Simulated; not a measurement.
TaAl (L1₀ or tetragonal B2, P4/mmm), a = b = 2.807 Å, c = 4.155 Å, α = β = γ = 90.00°.

Relaxed with PBEsol.

**Question.** Decompose the optical modes at the zone centre into irreducible representations, and say which are infrared and Raman allowed.

**Answer.** Point group 4/mmm: Γ_opt = A2u + Eu. Infrared: A2u, Eu. Raman: none.

**Question.** Assign frequencies (DFPT, the unnamed program at the PBEsol level (PAW)).

**Answer.** Eu 219, A2u 304 cm⁻¹.

The start of the workflow was typed in or built on a structure type; neither database checked (COD, Materials Project) lists it. Whether it is the stable phase at ambient conditions was not checked. The cell was relaxed with PBEsol under the symmetry of its start; of distortions, only those at the zone centre were tested. The run is not spin-polarised. As this level gives no gap, phonon frequencies hold no LO–TO term and depend on the k-mesh and smearing (Fermi–Dirac, 0.1 eV here). Axis ratios of metals converge slowly with the k-mesh, so a and c are less sure than the volume. Scalar-relativistic: spin–orbit coupling is off unless named, which matters more the heavier the elements.

Potentials: the earlier of the program's two PAW sets. The files were generated under PBE; for other functionals the program regenerates the frozen cores, and for LDA and PBEsol the local potential too.
